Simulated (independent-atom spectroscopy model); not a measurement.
## PWO₄F: X-ray fluorescence

Material: PWO₄F, density 4.968 g/cm³ (from a DFT-relaxed cell). Calculated with the Sherman equation for a thick sample under monochromatic light: primary fluorescence only, ideal detector. Only a fixed set of main lines is modelled (Kα, Kβ; from Sc Lℓ, Lη, Lα, Lβ1-4,6,15, Lγ1-3; from Gd Mα and Mβ, which are rough), and Siegbahn partners within 80 eV are merged at their weighted mean. Lines under 1 keV or 0.3 % are left out.

Conditions: 17.479 keV photons, incidence 30°, take-off 60° from the surface.

```
energy (keV)  assignment  relative intensity  depth (μm)
       1.773     W Mα1,2                 2.9         1.5
       1.834        W Mβ                0.77         1.2
       7.387        W Lℓ                 3.9         7.1
       8.391     W Lα1,2               100.0         8.5
       8.724        W Lη                 1.9         8.9
       9.525       W Lβ4                 9.8         9.9
       9.612       W Lβ6                 1.3          10
       9.672       W Lβ1                79.5          10
       9.819       W Lβ3                12.7          10
       9.960    W Lβ2,15                21.6          10
      11.285       W Lγ1                11.9         8.0
      11.646     W Lγ2,3                 4.0         7.1
```

The depth is the 1/e sampling depth of each line in this geometry.

No peak is listed for P, O, F: its lines are not excited, lie outside the range or fall under the cut.
